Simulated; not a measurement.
## SnTe2 and its competing phases

All numbers below come from DFT PBE+D3(BJ), scalar-relativistic, plane waves, PAW. All cells share a 420 eV cutoff and Γ-centred k meshes spaced at most about 0.3 Å⁻¹ (about 0.25 or finer for metals, 2π included). No spin polarisation.

The zero of energy is the elements' standard structures at the same level; no fitted shifts are applied. The references include grey tin.

All energies are static (0 K, no zero-point motion). Spin–orbit coupling, which can matter for Te, is left out.

The competitors are the elements and 1 reference phase of this chemical system (from databases or known types: SnTe), relaxed at the same level; other known phases may be missing.

The candidate was reached from: sheets of the TaTe2 type stacked in turn.

```cif
data_structure
_symmetry_space_group_name_H-M 'P 1'
_symmetry_Int_Tables_number 1
_cell_length_a 4.1911
_cell_length_b 4.1911
_cell_length_c 12.0159
_cell_angle_alpha 90.000
_cell_angle_beta 90.000
_cell_angle_gamma 120.000
_cell_volume 182.79
loop_
_atom_site_label
_atom_site_type_symbol
_atom_site_fract_x
_atom_site_fract_y
_atom_site_fract_z
_atom_site_occupancy
Sn1 Sn 0.33333 0.66667 0.12021 1
Sn2 Sn 0.66667 0.33333 0.62021 1
Te1 Te 0.66667 0.33333 0.97432 1
Te2 Te 0.00000 0.00000 0.27126 1
Te3 Te 0.33333 0.66667 0.47432 1
Te4 Te 0.00000 0.00000 0.77126 1
```

The lowest competing mixture at this composition:

| phase | space group | source | share of atoms | ΔE_f (eV/atom) |
| --- | --- | --- | --- | --- |
| Te | - | element | 0.3333 | 0.000 |
| SnTe | Fm-3m (No. 225) | Materials Project | 0.6667 | -0.315 |

Q: What are the hull's energy here, the candidate's formation energy and its margin?

A: The hull lies at -0.210 eV/atom, the weighted sum of the last column. The candidate has -0.138 eV/atom, which is 72 meV/atom above it. The candidate matches no cell in the subsets of the Crystallography Open Database and the Materials Project at hand. It is metastable at best. Checks: no imaginary mode on a 2×2×1 q mesh.
